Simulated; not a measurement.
Fe$_{3}$Pt (Cu3Au type)

```xyz
4
Lattice="3.6708 0.0000 0.0000 0.0000 3.6708 0.0000 0.0000 0.0000 3.6708" Properties=species:S:1:pos:R:3 pbc="T T T"
Pt     1.8354     1.8354     1.8354
Fe     0.0000     0.0000     1.8354
Fe     1.8354     0.0000     0.0000
Fe     0.0000     1.8354     0.0000
```

The slice is a {210} plane (indices of the conventional cell) through the point (0.500, 0.500, 0.500) (fractional), spanned by u = [100] and v = [021] in vectors of this cell: u (3.67 Å) and v (8.21 Å, at 90° to u). It covers one period; positions are fractions (u, v).

Computed with PBEsol (plane waves to 420 eV, PAW, scalar-relativistic). k mesh 13×13×13. Inside the PAW spheres the values are not all-electron values, and peaks at nuclei hang on which shells count as valence. Fe3Pt was relaxed with its symmetry unable to fall. Relaxed Fe3Pt ends ferromagnetic. Spin-orbit coupling is left out, though Pt is heavy. The relaxation of Fe3Pt began in I4/mmm and ended in this group. The magnetic order is the one the run started from; other orders were not tried.

Question: Predict the map of the electron localisation function (ELF) on the slice.

Answer: 
```
|xx96332223369x|
|99743322233479|
|66433311133346|
|33333100013333|
|33442001002443|
|22331011101332|
|00121011101210|
|00022000002200|
|10013100013100|
|11013322233101|
|00024332334200|
|00133100013310|
|11231022201321|
|22210367630122|
|222016xxx61022|
|221017xxx71012|
|222016xxx61022|
|22210367630122|
|11231022201321|
|00133100013310|
|00024332334200|
|11013322233101|
|10013100013100|
|00022000002200|
|00121011101210|
|22331011101332|
|33442001002443|
|33333100013333|
|66433311133346|
|99743322233479|
|xx96332223369x|
|xx96332223369x|
```
Scale: ten equal steps from 0.12 (start of '0') to 0.66 (end of '9'), in the order '0123456789'. Values: electron localisation function (ELF). The map has 14 points along u (one character each, u = 0 at the left) and 32 along v (v = 0 in the bottom row). Points within 0.5 Å of a nucleus are blanked (x), as the pseudised field means little there.
